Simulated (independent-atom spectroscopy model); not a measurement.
# X-ray reflectivity of ZnO / Cu / SrTiO₃

Model calculation of the specular X-ray reflectivity by Parratt recursion with Névot-Croce roughness and Henke factors; no beam divergence or background; θ is the grazing angle of incidence, not 2θ. Photon energy 6930.3 eV; layers from the top.

```tsv
layer	density (g/cm³)	thickness (nm)	roughness of its top (nm)
ZnO	5.2	17.9	0.35
Cu	8.45	5.18	0.44
SrTiO₃	5.12	substrate	0.27
```

(θ (°), log₁₀ R): (0.100, -0.01), (0.150, -0.01), (0.200, -0.01), (0.250, -0.02), (0.300, -0.03), (0.350, -0.06), (0.400, -0.49), (0.450, -0.79), (0.500, -0.73), (0.550, -1.47), (0.600, -1.93), (0.650, -1.38), (0.700, -1.53), (0.750, -2.27), (0.800, -3.17), (0.850, -2.25), (0.900, -2.26), (0.950, -2.73), (1.000, -3.32), (1.050, -3.08), (1.100, -3.17), (1.150, -3.50), (1.200, -3.18), (1.250, -2.99), (1.300, -3.20), (1.350, -4.24), (1.400, -3.82), (1.450, -3.20), (1.500, -3.16), (1.550, -3.54), (1.600, -5.21), (1.650, -3.92), (1.700, -3.53), (1.750, -3.63), (1.800, -4.20), (1.850, -5.05), (1.900, -4.24), (1.950, -4.15), (2.000, -4.48), (2.050, -4.65), (2.100, -4.34), (2.150, -4.36), (2.200, -4.94), (2.250, -5.36), (2.300, -4.45), (2.350, -4.26), (2.400, -4.49), (2.450, -5.51), (2.500, -5.18), (2.550, -4.55), (2.600, -4.51), (2.650, -4.90), (2.700, -6.73), (2.750, -5.27), (2.800, -4.91), (2.850, -5.06), (2.900, -5.74), (2.950, -5.73), (3.000, -5.28), (3.050, -5.38)

The reflectivity stays below one half from 0.4° on. Away from its ends the grid shows 13 minima deeper than 0.02 in log₁₀ R, and log₁₀ R is -5.4 at 3.05°.
